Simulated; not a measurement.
**Rb7La7Se14O with scf.initial_density.chi_scale, scf.occupations.width changed**

Computed with a plane-wave PAW code (scalar-relativistic, PAW set soft_2): PBE, no spin polarisation, 420 eV cutoff, k-mesh 2×2×2 shifted by half a step. These are the settings of the reference run.

Cell:

```
cell
1.0
    -4.4813    5.1746    7.9881
    -2.2406   -6.4682    7.9881
     6.7219    1.2936    7.9881
Rb La Se O
7 7 14 1
Direct
  0.5027 0.4948 0.5008
  0.6528 0.0663 0.7851
  0.0767 0.7783 0.6498
  0.2162 0.3499 0.9322
  0.7866 0.6601 0.0701
  0.9344 0.2067 0.3541
  0.3584 0.9256 0.2156
  0.0101 0.0073 0.0083
  0.1476 0.5689 0.2851
  0.5611 0.2795 0.1506
  0.7187 0.8538 0.4304
  0.2907 0.1356 0.5759
  0.4339 0.7081 0.8578
  0.8623 0.4268 0.6983
  0.2652 0.2604 0.2722
  0.4146 0.8315 0.5519
  0.8405 0.5499 0.4021
  0.9863 0.1194 0.7001
  0.5598 0.4018 0.8398
  0.7014 0.9828 0.1254
  0.1296 0.6942 0.9838
  0.7406 0.7249 0.7347
  0.8597 0.3381 0.0169
  0.3240 0.0104 0.8720
  0.4547 0.5851 0.1631
  0.0239 0.8630 0.3188
  0.1658 0.4415 0.5928
  0.5953 0.1584 0.4487
  0.0110 0.1935 0.0705
```

The reference run of this cell is solved again as a single point with these keys changed:

| key | reference run | changed run |
| --- | --- | --- |
| scf.initial_density.chi_scale | not typed | 0.0 |
| scf.occupations.width | 0.02 | 0.01 |

Question: How far do the results move?

Answer: 

```
                                    quantity  reference run  changed run
energy, changed less reference (meV an atom)              0          0.0
                        largest force (eV/Å)           0.01         0.01
                        gap on the mesh (eV)           2.16         2.16
```

The results hardly move, so these settings together matter little here. It took 12 iterations.

Caveats: a single point, atoms not relaxed again; semilocal functionals make gaps too small and can close them.

Cost: of two timed runs behind this (inputs of 29 atoms), the shorter took 28 s of wall time and the longer 5 min, on 8 threads of Arm Neoverse V1. Among them: PBE relaxation, 5 min. Launch command: `dft run input.yaml --threads 8 --pin off --max-ram 14336MiB --backend cpu --events-out ev --progress --plain --runs-dir out`. The hosts were shared, so the times are rough. The program was a development build.
